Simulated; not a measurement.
```yaml
crystal:
  lattice:
    - [3.8540649706, 0.0, 0.0]
    - [0.0, 3.8540649706, 0.0]
    - [0.0, 0.0, 3.8540649706]
  atoms:
    - { symbol: Cm, position: [0.0, 0.0, 0.0], spin: 7.0 }
    - { symbol: Te, position: [0.5, 0.5, 0.5] }
basis:
  ecutwfc: 420
  ecutrho_ratio: 4
kpoints:
  mp_grid: { grid: [10, 10, 10] }
hamiltonian:
  xc: pbe
scf:
  occupations: { method: gaussian, width: 0.05 }
output:
  forces: true
  stress: true
  eigenvalues: true
  populations: true
magnetization:
  spin_polarized: true
```

Task: What does this input ask for?

Result: It asks for a single-point calculation of CmTe with PBE (scalar-relativistic), a cutoff of 420 eV (density cutoff 4 times that), a Γ-centred 10×10×10 mesh and Gaussian smearing of 0.05 eV, with collinear spin, starting moments 7.00, 0.00 μB on the atoms in order. Forces, stress and eigenvalues are wanted, and also Löwdin populations.

Task: How large is the problem?

Result: 34 valence electrons, 1141 plane waves at Γ, 48 symmetry operations and 56 irreducible k-points; it took 10 SCF iterations in all.

It took of the order of 10 core-seconds on a shared host.

This is a trial structure: such lanthanide and actinide compounds mostly take the rock-salt structure.
